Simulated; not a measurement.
# KMgH3: stable or not

The cell was relaxed from a distorted copy of a database structure.

Method: DFT PBE, scalar-relativistic, plane waves, PAW. The final run on the 5-atom cell used 420 eV, a Γ-centred 8×8×8 mesh, 0.02 eV smearing and no spin polarisation.

```yaml
crystal:
  lattice:
    - [4.02361, 0.00000, 0.00000]
    - [0.00000, 4.02361, 0.00000]
    - [0.00000, 0.00000, 4.02361]
  atoms:
    - { symbol: K, position: [0.00000, 0.00000, 0.00000] }
    - { symbol: Mg, position: [0.50000, 0.50000, 0.50000] }
    - { symbol: H, position: [0.50000, 0.50000, 0.00000] }
    - { symbol: H, position: [0.50000, 0.00000, 0.50000] }
    - { symbol: H, position: [0.00000, 0.50000, 0.50000] }
```

Formation energies are uncorrected and refer to the elements' standard structures at the same level (H₂ as a molecule).

Task: These tests were run: energy against the elements; random kick, then relaxation without symmetry; elastic tensor. What do they show?

Result:

```
                                         test                   result
                  energy against the elements           −0.260 eV/atom
random kick, then relaxation without symmetry                  returns
                               elastic tensor  least eigenvalue 38 GPa
```

It fails none of these tests. Competing phases weren't compared here. Phonons away from Γ weren't computed.

With hydrogen, zero-point motion can shift formation energies by some tens of meV/atom. The kick test ran on a coarse mesh. The run for the elastic tensor used an 8×8×8 k mesh.

Wall time of the runs with 5 atoms in the input, where recorded: PBE single point, 2.3 s; PBE cell relaxation, 57 s; PBE elastic-constant run, 61 s. They ran on one thread of Arm Neoverse V2. Launch command: `dft run input.yaml --threads 1 --pin off --max-ram 2048MiB --backend cpu --events-out ev --progress --plain --runs-dir out`. Each time covers all that its run computed. The hosts were shared, and the program was a development build.
